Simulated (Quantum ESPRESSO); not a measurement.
Field gradients of NaIO3 from the PAW reconstruction of the field gradient on a scalar-relativistic PBE ground state (a modified build of Quantum ESPRESSO, JTH datasets), 30 Ha, k-mesh 4×3×4 through Γ:

```yaml
crystal:
  lattice:
    - [6.37266, 0.00000, 0.00000]
    - [0.00000, 8.00743, 0.00000]
    - [0.00000, 0.00000, 5.71285]
  atoms:
    - { symbol: Na, position: [0.00000, 0.00000, 0.50000] }
    - { symbol: Na, position: [0.50000, 0.00000, 0.00000] }
    - { symbol: Na, position: [0.50000, 0.50000, 0.00000] }
    - { symbol: Na, position: [0.00000, 0.50000, 0.50000] }
    - { symbol: I, position: [0.00898, 0.25000, 0.01130] }
    - { symbol: I, position: [0.99102, 0.75000, 0.98870] }
    - { symbol: I, position: [0.49102, 0.75000, 0.51130] }
    - { symbol: I, position: [0.50898, 0.25000, 0.48870] }
    - { symbol: O, position: [0.16482, 0.41823, 0.13639] }
    - { symbol: O, position: [0.83518, 0.58177, 0.86361] }
    - { symbol: O, position: [0.33518, 0.58177, 0.63639] }
    - { symbol: O, position: [0.66482, 0.41823, 0.36361] }
    - { symbol: O, position: [0.66482, 0.08177, 0.36361] }
    - { symbol: O, position: [0.33518, 0.91823, 0.63639] }
    - { symbol: O, position: [0.83518, 0.91823, 0.86361] }
    - { symbol: O, position: [0.16482, 0.08177, 0.13639] }
    - { symbol: O, position: [0.09439, 0.25000, 0.71005] }
    - { symbol: O, position: [0.90561, 0.75000, 0.28995] }
    - { symbol: O, position: [0.40561, 0.75000, 0.21005] }
    - { symbol: O, position: [0.59439, 0.25000, 0.78995] }
```
The cell comes from the Materials Project (a computed structure). It is NaIO3 in Pnma; whether this form has been observed was not checked. Stability against distortions was not tested. Forces on the atoms reach 3.19 eV/Å at this level.

Vzz is the sum of three terms, each taken along its main axis: the smooth valence density, the ions (nucleus and frozen core) with the augmentation charges of all other spheres, and the all-electron minus smooth density in the atom's own sphere. The split hangs on the datasets.  Cores are frozen. Against all-electron runs on small test molecules, this scheme's |Vzz| missed by −2 to +6 % on O. Na, I had no test against all-electron runs. Spin–orbit coupling is left out, a limit on I.

| site | smooth valence density | ions and other spheres | own sphere | Vzz (a.u.) |
|---|---|---|---|---|
| Na (atoms 1, 2, 3, 4) | 0.067 | -0.060 | (withheld) | (withheld) |
| I (atoms 5, 6, 7, 8) | 0.070 | -0.133 | (withheld) | (withheld) |
| O1 (atoms 9, 10, 11, 12, 13, 14, …) | 0.062 | 0.335 | (withheld) | (withheld) |
| O2 (atoms 17, 18, 19, 20) | 0.084 | 0.326 | (withheld) | (withheld) |

**Question.** Complete the blanks.

**Answer.** 
- Na (atoms 1, 2, 3, 4), own sphere: 0.061
- Na (atoms 1, 2, 3, 4), Vzz (a.u.): 0.068
- I (atoms 5, 6, 7, 8), own sphere: -5.875
- I (atoms 5, 6, 7, 8), Vzz (a.u.): -5.938
- O1 (atoms 9, 10, 11, 12, 13, 14, …), own sphere: 1.135
- O1 (atoms 9, 10, 11, 12, 13, 14, …), Vzz (a.u.): 1.532
- O2 (atoms 17, 18, 19, 20), own sphere: 1.167
- O2 (atoms 17, 18, 19, 20), Vzz (a.u.): 1.577
